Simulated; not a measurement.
## Screening candidate structures of AlRu5

Level of theory: DFT PBE, scalar-relativistic, plane waves, PAW. The screen uses 420 eV, coarse Γ-centred meshes (up to 0.6 Å⁻¹ on the start cell), Gaussian smearing of 0.2 eV, tolerances of 0.08 eV/Å and 0.8 GPa and 16 steps at most, with the symmetry of each start kept. No spin polarisation. Energies are free energies per atom, good to about 0.1 eV/atom between metallic cells, end volumes are rough, and groups of ends are read at 0.1 Å.

The candidates are structure types from databases with the species swapped, cells proposed by chemical analogy and random cells on Wyckoff sites, with guessed sizes.

```tsv
#	made from	sites	V start (Å³/atom)
1	LuCu5 cell (F-43m)	Al 4a; Ru 16e, 4c	13.3
2	random sites (P4/mmm)	Al 1d; Ru 1a, 4i	14.0
3	random sites (P6/mmm)	Al 1a; Ru 2c, 3f	16.1
4	random sites (P6/mmm)	Al 1a; Ru 2d, 2e, 1b	15.7
5	proposed by analogy (F-43m)	Al 4a; Ru 16e, 4d	13.1
6	random sites (P6/mmm)	Al 1a; Ru 4h, 1b	13.5
7	random sites (F-43m)	Al 4b; Ru 16e, 4c	15.5
8	random sites (I4/mmm)	Al 2a; Ru 8h, 2b	15.6
9	random sites (P4mm)	Al 1b; Ru 4e, 1b	14.3
10	proposed by analogy (P-62m)	Al 1a; Ru 3g, 2c	13.1
11	random sites (P6/mmm)	Al 1a; Ru 2d, 2c, 1b	15.6
12	random sites (P6/mmm)	Al 1b; Ru 1a, 4h	14.3
13	MgCd5 cell (P-6m2)	Al 1a; Ru 2i, 2g, 1f	12.9
14	random sites (P-3m1)	Al 1a; Ru 3f, 2d	14.4
15	proposed by analogy (P6/mmm)	Al 1a; Ru 2c, 3g	13.1
16	proposed by analogy (P-6m2)	Al 1a; Ru 2h, 2g, 1d	13.1
17	TmCu5 cell (F-43m)	Al 4a; Ru 4d, 16e	12.9
18	random sites (I4/mmm)	Al 2a; Ru 8f, 2b	13.4
19	CaPd5 cell (P6/mmm)	Al 1a; Ru 3g, 2c	13.5
20	MgCd5 cell (P-62m)	Al 1b; Ru 3f, 2d	13.0
21	random sites (P4/mmm)	Al 1a; Ru 2f, 2e, 1c	15.3
22	random sites (P6mm)	Al 1a; Ru 2b, 1a, 2b	15.1
23	proposed by analogy (P4/mmm)	Al 1a; Ru 2h, 2g, 1d	13.1
```

Task: What does the screen give?

Result: The lowest end has space group P-6m2 (No. 187) and 13.9 Å³/atom; candidates 13 and 16 both fall into it. The lowest start before relaxing, candidate 16, is one of them. 2 other ends lie within 0.1 eV/atom of it, so the top isn't resolved yet.

| # | E start (eV/atom) | E end (eV/atom) | end group | V end (Å³/atom) | finished | same end as |
| --- | --- | --- | --- | --- | --- | --- |
| 16 | 0.04 | 0.00 | P-6m2 | 13.9 | yes | - |
| 13 | 0.11 | 0.00 | P-6m2 | 13.8 | yes | 16 |
| 23 | 0.10 | 0.05 | P4/mmm | 13.9 | yes | - |
| 10 | 0.10 | 0.06 | P-62m | 13.9 | yes | - |
| 20 | 0.36 | 0.06 | P-62m | 13.9 | yes | 10 |
| 6 | 2.51 | 0.21 | P6/mmm | 14.3 | yes | - |
| 22 | 0.90 | 0.21 | P6/mmm | 14.3 | yes | 6 |
| 12 | 0.28 | 0.23 | P6/mmm | 14.3 | yes | 6 |
| 1 | 0.68 | 0.52 | F-43m | 14.9 | yes | - |
| 5 | 0.73 | 0.52 | F-43m | 15.0 | yes | 1 |
| 7 | 2.06 | 0.52 | F-43m | 15.0 | yes | 1 |
| 17 | 0.78 | 0.52 | F-43m | 14.9 | yes | 1 |
| 15 | 1.44 | 0.60 | P6/mmm | 15.8 | yes | - |
| 19 | 1.08 | 0.60 | P6/mmm | 15.8 | yes | 15 |
| 14 | 6.06 | 0.64 | P6/mmm | 15.9 | yes | - |
| 2 | 1.17 | 0.65 | P4/mmm | 16.1 | yes | - |
| 11 | 3.84 | 0.77 | P6/mmm | 15.3 | yes | - |
| 18 | 1.46 | 0.91 | I4/mmm | 16.3 | yes | - |
| 21 | 6.73 | 1.56 | P4/mmm | 18.4 | yes | - |
| 8 | 3.35 | 1.58 | I4/mmm | 19.1 | yes | - |
| 9 | 6.05 | 1.74 | P4mm | 23.4 | yes | - |
| 3 | 16.66 | 1.89 | P6/mmm | 22.8 | stopped early | - |
| 4 | 7.27 | 2.08 | P6/mmm | 26.1 | yes | - |

Energies count from the lowest end; groups are read at 0.1 Å. Cells stopped early, at the step cap or the time limit, are upper bounds. Ends are matched loosely, so a merged end can be a slightly distorted copy, and ends listed apart can be strained forms of one structure.

The runs shown took about 6.8 CPU minutes on Intel(R) Xeon(R) 6975P-C (Granite Rapids), a shared host. Some candidate types were left out of the draw beforehand, so a known form may be missing.
